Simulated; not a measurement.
Relaxed-ion elastic tensor of BeS (rock salt, Fm-3m) in GPa (Voigt order), the unnamed program at the PBEsol level (PAW); density 2.82 g/cm³, 12.08 Å³ per atom.

```csv
,1,2,3,4,5,6
1,197,72.3,72.3,0.0,0.0,0.0
2,72.3,197,72.3,0.0,0.0,0.0
3,72.3,72.3,197,0.0,0.0,0.0
4,0.0,0.0,0.0,119,0.0,0.0
5,0.0,0.0,0.0,0.0,119,0.0
6,0.0,0.0,0.0,0.0,0.0,119
```

Problem. Is the crystal mechanically stable?

Solution. Yes: the smallest eigenvalue of C is 119 GPa.

Problem. Work out the Voigt, Reuss and Hill averages.

Solution. K_V = 114, K_R = 114, K_H = 114; G_V = 96.4, G_R = 87.3, G_H = 91.9 GPa.

Problem. Give Young's modulus, Poisson's ratio, Pugh's ratio and the universal anisotropy index.

Solution. E = 9KG/(3K + G) = 217 GPa; ν = 0.18; K/G = 1.24 (brittle by the Pugh limit of 1.75); A_U = 5G_V/G_R + K_V/K_R − 6 = 0.52.

Problem. Estimate the sound speeds and the Debye temperature.

Solution. v_l = √((K + 4G/3)/ρ) = 9150 m/s, v_t = √(G/ρ) = 5710 m/s, mean 6290 m/s; Θ = (h/k)(3n/4πV)^(1/3) v_m = 816 K.

Problem. Give the Zener ratio and Young's modulus along [100], [110] and [111].

Solution. A = 2C44/(C11 − C12) = 1.91; 1/E = S11 − 2(S11 − S12 − S44/2)Γ with Γ = 0, 1/4, 1/3 gives 158, 227, 265 GPa.

Problem. Solve the Christoffel equation for the three sound speeds along [100], [110], [111].

Solution. Eigenvalues of C_ijkl n_j n_l equal ρv². In km/s, slowest first: [100] 6.50, 6.50, 8.36; [110] 4.70, 6.50, 9.48; [111] 5.37, 5.37, 9.83.

The start of the workflow was typed in or built on a structure type; neither database checked (COD, Materials Project) lists it. COD files the formula under space group No. 216, so this cell is another polymorph or a model. Its standing as an ambient phase is unchecked. The PBEsol relaxation kept the symmetry of its start. At this level the phase is dynamically unstable (imaginary phonons).

Potentials: the earlier of the program's two PAW sets. The files were generated under PBE; for other functionals the program regenerates the frozen cores, and for LDA and PBEsol the local potential too.
